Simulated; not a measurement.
ZnS (R3m), relaxed and computed with several functionals (plane waves, PAW).

```csv
functional,a (Å),c (Å),V (Å³/atom),gap (eV)
r²SCAN,3.807,28.070,19.58,2.75
HSE06,3.835,28.230,19.98,3.33
LDA,___,___,___,___
```

**Question.** What belongs in the gaps?

**Answer.** 
- LDA, a (Å): 3.740
- LDA, c (Å): 27.603
- LDA, V (Å³/atom): 18.58
- LDA, gap (eV): 2.17

Not the usual ambient phase: ZnS, R3m (Pearson symbol hR6). All cells were relaxed under the symmetry of their starts (and spin orders); stability against distortions was not tested throughout.

Potentials: the later of the program's two PAW sets.

The program is a plane-wave DFT code.
